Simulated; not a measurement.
**What the choice of functional does to a device estimate**

Gaps differ from one level of theory to the next, and quantities that depend exponentially on the gap inherit the difference many times over.

GaAs is included as a familiar case. T = 500 K, k_BT = 0.04309 eV. HSE06 is the comparison here, not the truth.

Data:

Levels of theory: the PBEsol gap: PBEsol, on the PBEsol cell; the HSE06 gap: HSE06, on the PBEsol cell.

Model: opening = HSE06 − PBEsol; ratio = HSE06/PBEsol; n_i ∝ exp(−E_g/2k_BT), so decades = opening/(2k_BT ln 10); edge shift = 1239.8 nm × (1/first gap − 1/last gap).

| crystal | PBEsol gap (eV) | HSE06 gap (eV) | opening (eV) | ratio | change in n_i (decades) | edge shift (nm) |
|---|---|---|---|---|---|---|
| K2Se (anti-fluorite) | 2.11 | 3.08 | 0.970 | 1.46 | 4.9 | 185 |
| GaAs (zinc blende), reference | 0.42 | 1.40 | 0.980 | 3.33 | 4.9 | 2070 |
| K2Te (anti-fluorite) | 2.16 | 3.02 | 0.860 | 1.40 | 4.3 | 163 |
| LiC (Immm, oI8) | 3.16 | 4.57 | 1.410 | 1.45 | 7.1 | 121 |

Runs started from generated or typed cells of the structure named: GaAs. Not checked to be the ambient phase: K2Se (anti-fluorite); K2Te (anti-fluorite); LiC (Immm, oI8). Spin–orbit coupling is left out unless named; in separate runs it moves the gap by K2Se (anti-fluorite) −0.09 eV (PBEsol), GaAs −0.10 eV (r²SCAN), K2Te (anti-fluorite) −0.21 eV (PBEsol).

Worked example:

Worked for K2Se (anti-fluorite):

- gap opening: 3.08 − 2.11 = 0.970 eV
- ratio: 3.08/2.11 = 1.46
- change in n_i: 0.970/(2 × 0.04309 × 2.3026) = 4.9 decades
- edge shift: 1239.8/2.11 − 1239.8/3.08 = 185 nm

Result:

By gap opening (highest first): LiC (Immm, oI8) (1.410 ± 0.099), GaAs (0.980 ± 0.099) ≈ K2Se (anti-fluorite) (0.970 ± 0.099) ≈ K2Te (anti-fluorite) (0.860 ± 0.099). The ± follows from allowances picked for this note (PBEsol gap 0.07 eV, HSE06 gap 0.07 eV), carried to first order and added in quadrature; ≈ joins neighbours closer than their two ± added in quadrature.

Caveats:

All gaps of a row belong to one cell; the dearer levels use coarser meshes. Where several phases of a formula are at hand, those over 0.1 eV/atom above the lowest were not drawn (by r²SCAN where it compared them, else by the largest value; a layered or molecular lowest phase counts only with a dispersion term); other phases could lie lower still. Crystals of Pb, Bi, Tl or Hg, those whose gap spin–orbit coupling moves by over 0.3 eV, and those of Te, I or Sb with no such test at hand were not drawn. The rows are a sample and no shortlist: familiar crystals first, some related and some not, whatever their agreement with measurement; tables with many equal figures were not kept. Limits of the draw: first gap over 0.2 eV; no magnets, V to Ni, Ru, Rh, Os or Ir; no unfamiliar magnets, and cubic perovskites only if shown or known to be stable. As a rule kept out of such tables: 4f compounds, open-shell compounds run without a Hubbard term, cells found unstable in the tests at hand, cells close to a higher symmetry, and runs set to a pressure or over 12 % in volume from the crystal's fullest run.
